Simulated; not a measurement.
**Question.** Each is relaxed and computed with an electronic-structure code at the LDA level (PAW). Which is the only metal?
A) TiO2, anatase
B) SiC, wurtzite
C) Ti3AlC, anti-perovskite
D) BaTiO3, P4mm (Ba on 1b, Ti on 1a, O on 2c, O on 1a)

**Answer.** C, Ti3AlC, anti-perovskite. Ti3AlC: metal; BaTiO3: gap 1.85 eV (indirect); SiC: gap 2.13 eV (indirect); TiO2: gap 2.09 eV (indirect). Standing as an ambient phase not checked: Ti3AlC, anti-perovskite. Unstable at this level: BaTiO3, P4mm (Ba on 1b, Ti on 1a, O on 2c, O on 1a). All cells were relaxed under the symmetry of their starts (and spin orders); stability against distortions was not tested throughout. Rows with no word on spin ran without spin polarisation. Scalar-relativistic: spin–orbit coupling is off unless named, which matters more the heavier the elements.

Potentials: the earlier of the program's two PAW sets. The files were generated under PBE; for other functionals the program regenerates the frozen cores, and for LDA and PBEsol the local potential too.
